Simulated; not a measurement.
# InSe under strain — ¹¹⁵In nuclear quadrupole resonance

Cell: an entry of the Crystallography Open Database (COD), relaxed with PBE at fixed cell and then changed (z compressed by 2 %, ions relaxed).

```cif
data_structure
_symmetry_space_group_name_H-M 'P 1'
_symmetry_Int_Tables_number 1
_cell_length_a 4.0500
_cell_length_b 4.0500
_cell_length_c 16.5914
_cell_angle_alpha 90.000
_cell_angle_beta 90.000
_cell_angle_gamma 120.000
_cell_volume 235.68
loop_
_atom_site_label
_atom_site_type_symbol
_atom_site_fract_x
_atom_site_fract_y
_atom_site_fract_z
_atom_site_occupancy
In1 In 0.33333 0.66667 0.16594 1
In2 In 0.66667 0.33333 0.66594 1
In3 In 0.33333 0.66667 0.33406 1
In4 In 0.66667 0.33333 0.83406 1
Se5 Se 0.33333 0.66667 0.58931 1
Se6 Se 0.66667 0.33333 0.08931 1
Se7 Se 0.33333 0.66667 0.91069 1
Se8 Se 0.66667 0.33333 0.41069 1
```

Atoms are numbered from 1 in the order listed; like atoms form one site, named after its first atom.

The numbers come from a DFT calculation (PBE, plane waves and PAW, scalar-relativistic, 420 eV cutoff, Γ-centred 13×13×3 k-points, Fermi–Dirac smearing 0.05 eV).

¹¹⁵In: I = 9/2, Q = 772.0 mb (year-2017 value). Static lattice, zero field.

(1) The simulated lines lie at 8.47, 16.9, 25.4, 33.9 MHz. What are |C_Q|, η and |V_zz| at In?

Answers

(1) For I = 9/2 and η = 0 the lines are |C_Q|/24 times 1, 2, 3 and 4; η shifts the lowest up most. Here |C_Q| = 203 MHz, η = 0.00 and |V_zz| = 10.90 × 10²¹ V/m². The calculation gives V_zz negative; the lines don't show the sign. The site has 3 Se at 2.66 Å; also 1 In at 2.79 Å.

An axis of threefold or higher order runs through In, so V_zz lies along it and η is zero.

Without spin–orbit coupling (the program notes it for In) the gradients can shift by some per cent, and by up to a factor of two, as the program warns. With a gap of 0.3 eV under a smearing of 0.05 eV the band edges are partly filled, so small gradients can hang on the smearing and the k-mesh.

The run behind this (8 atoms in its input) needed 79 s on one thread of Intel Xeon 6975P-C (Granite Rapids), with a peak memory of 0.92 GiB. Command: `dft run input.yaml --threads 1 --pin off --max-ram 3072MiB --backend cpu --events-out ev --progress --plain --runs-dir out`. The host was shared, and the program was a development build.
